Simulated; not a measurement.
Input:

SnPbS2:
```xyz
4
Lattice="2.0579 1.1881 6.7245 -2.0579 1.1881 6.7245 0.0000 -2.3763 6.7245" Properties=species:S:1:pos:R:3 pbc="T T T"
Sn     0.0000     0.0000    10.0867
Pb     0.0000     0.0000     0.0000
S      0.0000     0.0000     4.9832
S      0.0000     0.0000    15.1902
```

This is the PBEsol-relaxed structure.

Problem. All from DFT-PBEsol with PAW potentials, unless another level is named. Estimate the electronic character.

Solution. no gap, with almost no states at the Fermi level (zero-gap or semimetallic).

Problem. Next, the formation energy from the elements (no fitted shifts)?

Solution. -0.49 eV/atom.

Problem. Next, the gap with spin–orbit coupling?

Solution. about 0.31 eV on the mesh and path.

Space group R-3m. The first step of the workflow began from a Materials Project structure, measured or hypothetical; the Crystallography Open Database copy checked does not list it. With Sn and Pb taken as one species the cell has the higher symmetry Fm-3m, so it may be an ordered model of a mixed-site phase. Whether it is the stable phase at ambient conditions was not checked. Symmetry was held in the PBEsol relaxation; of distortions, only those at the zone centre were tested. The references are the lowest solids computed at this level, not always the standard phases. Scalar-relativistic: spin–orbit coupling is off unless named, which matters more the heavier the elements.

Potentials: the later of the program's two PAW sets.
